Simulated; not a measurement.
Property card for two-dimensional CoH₂Si₂

CoH2Si2:
```xyz
10
Lattice="4.0037 0.0000 0.0000 0.0000 6.9477 0.0000 0.0000 0.0000 34.0000" Properties=species:S:1:pos:R:3 pbc="T T F"
H      2.0019     1.1594    18.9152
Si     2.0019     1.1583    17.4113
Co     0.0000     0.0000    17.0000
Si     0.0000     2.3156    16.5887
H      0.0000     2.3145    15.0848
H      0.0000     4.6332    18.9152
Si     0.0000     4.6321    17.4113
Co     2.0019     3.4738    17.0000
Si     2.0019     5.7894    16.5887
H      2.0019     5.7883    15.0848
```
The run is spin-polarised; directions of the spins, atom by atom: 0 0 ↑ 0 0 0 0 ↓ 0 0.
The layer is periodic in x and y and isolated along z.

Method: plane-wave PAW r²SCAN+D4. Lattice and atoms are relaxed at this level; other levels are named.

### Structure

- In-plane lattice (rectangular magnetic cell) = a = 4.004 Å, b = 6.948 Å
- Distance between the outermost nuclei = 3.83 Å

### Electronic structure

* **Electronic character**: metallic
* **Work function**: 3.54 eV

### Magnetism

- Magnetic order = antiferromagnetic
- Net moment = 0.00 μB per atom

Space group C2/m with the antiferromagnetic order; P-3m1 for the parent layer type (H-capped MSi2 (111) trilayer). The layer was typed in or built on a layer type; whether it exists free-standing was not checked. Symmetry was held in the r²SCAN+D4 relaxation, as lowered by the spin order; whether a distortion lowers the energy is not shown. Spin order of the final state: antiferromagnetic, chosen from 3 collinear starts compared on coarse meshes (ties went to the first, and starts can fall back to one state), not a proven ground state. Other orbital occupations within this spin state were not tried. For itinerant 3d metals, meta-GGAs of the SCAN family and hybrids are commonly reported to give too large moments.

Potentials: the later of the program's two PAW sets.
